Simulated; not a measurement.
V4GaS8 (space group F-43m)

Space group F-43m (No. 216); a = b = c = 9.509 Å, α = β = γ = 90.00°

```csv
atom,site,symmetry,x,y,z
Ga,4b,-43m,0.5000,0.5000,0.5000
V,16e,.3m,0.8961,0.8961,0.8961
S,16e,.3m,0.6376,0.6376,0.6376
S,16e,.3m,0.1305,0.1305,0.1305
```
(The calculation used a cell of 13 atoms; values per cell refer to that cell.)

This relaxed cell (volume V₀) is scaled evenly in all directions, its shape held. The atoms relax within the cell's symmetry.

These are PBEsol (plane waves to 420 eV, PAW, scalar-relativistic) values and carry that method's errors. k mesh 7×7×7 (Γ-centred), Fermi-Dirac smearing 0.05 eV. The energy includes the smearing's −TS. The relaxation of V4GaS8 began in R3m and ended in this group. V4GaS8 is run without spin polarisation, though the real compound carries an unpaired electron on each V4 cluster and is magnetic and rhombohedral (R3m) at low temperature; the curve is that of the non-magnetic cubic phase. V4GaS8 was relaxed with its symmetry unable to fall. ΔE is measured from the relaxed starting cell.

Task: Give the computed ΔE (eV/atom) at V/V₀ = 0.900, 0.925, 0.950, 0.975, 1.025, 1.050, 1.075, 1.100.

Result: 
| V/V₀ | ΔE (eV/atom) |
|---|---|
| 0.900 | 0.057 |
| 0.925 | 0.030 |
| 0.950 | 0.013 |
| 0.975 | 0.003 |
| 1.025 | 0.003 |
| 1.050 | 0.010 |
| 1.075 | 0.023 |
| 1.100 | 0.038 |

(Under strain, the slope of the energy per volume gives the stress and its curvature an elastic modulus.)
